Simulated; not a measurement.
With DFT-r²SCAN with PAW potentials, ScPd3N in the anti-perovskite structure (Pm-3m) relaxes to a = 4.180 Å. Sc has 12 nearest neighbours from 2.96 Å (cuboctahedral); N has 6 nearest neighbours from 2.09 Å (octahedral). Against the elements it lies at -0.26 eV/atom, with no fitted shifts.

Electronic character: metallic (no gap). Gap from r²SCAN with spin–orbit coupling: none (metallic).

An equation-of-state fit gives a bulk modulus of 172 GPa. Bader charges are Sc +1.71, Pd -0.23, N -1.02 e.

The start of the workflow was typed in or built on a structure type; neither database checked (COD, Materials Project) lists it. Whether it is the stable phase at ambient conditions was not checked. The cell was relaxed with r²SCAN under the symmetry of its start; whether a distortion lowers the energy is not shown. No spin polarisation was allowed. The references are the lowest solids computed at this level, not always the standard phases (solids in place of the gases). Scalar-relativistic: spin–orbit coupling is off unless named, which matters more the heavier the elements.

Potentials: the earlier of the program's two PAW sets. The files were generated under PBE; for other functionals the program regenerates the frozen cores, and for LDA and PBEsol the local potential too.
